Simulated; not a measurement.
# AcRe, relaxed from a CuAu-type start to space group Pm-3m (read at 0.02 Å)

Computed with an electronic-structure code (plane waves, PAW, 600 eV cutoff): PBE, scalar-relativistic, no spin polarisation, 4×7×7 k-mesh, Gaussian smearing of 0.05 eV; PAW files: the program's generated set soft_2.

```yaml
crystal:
  lattice:
    - [7.42752, 0.00000, 0.00000]
    - [0.00000, 3.71376, 0.00000]
    - [0.00000, 0.00000, 3.70723]
  atoms:
    - { symbol: Ac, position: [0.00000, 0.00000, 0.00000] }
    - { symbol: Re, position: [0.25000, 0.50000, 0.50000] }
    - { symbol: Ac, position: [0.50000, 0.00000, 0.00000] }
    - { symbol: Re, position: [0.75000, 0.50000, 0.50000] }
```

The structure was built from a prototype; whether the compound forms in it isn't claimed.

The cell above (space group Pm-3m at a tolerance of 0.05 Å) comes from a relaxation within its symmetry on a finer mesh. All atoms were then moved at random (spread 0.05 Å) and the cell was relaxed without symmetry at fixed volume.

Problem. Is the structure a local minimum under this test?

Solution. It doesn't stay. The energy falls by 4.6 meV/atom and the symmetry goes from Pm-3m to C2/m (No. 12, tolerance 0.05 Å). It stays metallic.

The relaxed cell:

```xyz
4
Lattice="7.4511 0.2779 -0.2771 0.1389 3.7173 -0.1071 -0.1383 -0.1069 3.7051" Properties=species:S:1:pos:R:3 pbc="T T T"
Ac    0.0330   -0.0055    0.0159
Re    1.8958    1.8697    1.7466
Ac    3.7584    0.1334   -0.1224
Re    5.6217    2.0075    1.6065
```

Conventional cell at that tolerance: a = 5.41 Å, b = 5.10 Å, c = 3.73 Å, α = 90.00°, β = 95.95°, γ = 90.00°.

```csv
"step (a selection, trial steps included)",E − E(end) (meV/atom)
1,11.3
2,7.2
4,4.8
5,4.8
7,4.8
8,4.8
9,4.6
11,3.5
12,3.4
13,3.0
15,2.2
16,1.4
18,0.0
19,0.0
```

For elements this heavy, spin–orbit coupling would shift levels and gaps; it isn't included here. The k-mesh is coarse, so small energy differences aren't converged.

Wall time of the runs with 4 atoms in the input, where recorded: PBE single point, 27 s; PBE fixed-volume relaxation, 26 min. They ran on 2 threads (processor not recorded). This isn't a like-for-like benchmark. The program was a development build.
